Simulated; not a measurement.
GaAs:
```xyz
2
Lattice="0.0000 2.8013 2.8013 2.8013 0.0000 2.8013 2.8013 2.8013 0.0000" Properties=species:S:1:pos:R:3 pbc="T T T"
Ga     0.0000     0.0000     0.0000
As     4.2020     4.2020     4.2020
```

Cartesian axes are those of the cell as given.

Task: Give the proper piezoelectric stress tensor with relaxed ions from LDA (plane waves, PAW).

Result: In C/m², rows x, y, z, Voigt columns; mesh uncertainty up to 0.01.
```
0.00  0.00  0.00  0.23  0.00  0.00
0.00  0.00  0.00  0.00  0.23  0.00
0.00  0.00  0.00  0.00  0.00  0.23
```

The elastic tensor of the same run (GPa):

|  | 1 | 2 | 3 | 4 | 5 | 6 |
|---|---|---|---|---|---|---|
| 1 | 117 | 53.1 | 53.1 | 0.0 | 0.0 | 0.0 |
| 2 | 53.1 | 117 | 53.1 | 0.0 | 0.0 | 0.0 |
| 3 | 53.1 | 53.1 | 117 | 0.0 | 0.0 | 0.0 |
| 4 | 0.0 | 0.0 | 0.0 | 58.7 | 0.0 | 0.0 |
| 5 | 0.0 | 0.0 | 0.0 | 0.0 | 58.7 | 0.0 |
| 6 | 0.0 | 0.0 | 0.0 | 0.0 | 0.0 | 58.7 |

Task: Convert to strain constants d = e·S.

Result: In pC/N:
```
0.0  0.0  0.0  3.9  0.0  0.0
0.0  0.0  0.0  0.0  3.9  0.0
0.0  0.0  0.0  0.0  0.0  3.9
```

Space group F-43m (zinc blende). The LDA relaxation kept the symmetry of its start. Signs of piezoelectric constants follow the polarity of the cell as given.

Potentials: the earlier of the program's two PAW sets. The files were generated under PBE; for other functionals the program regenerates the frozen cores, and for LDA and PBEsol the local potential too.
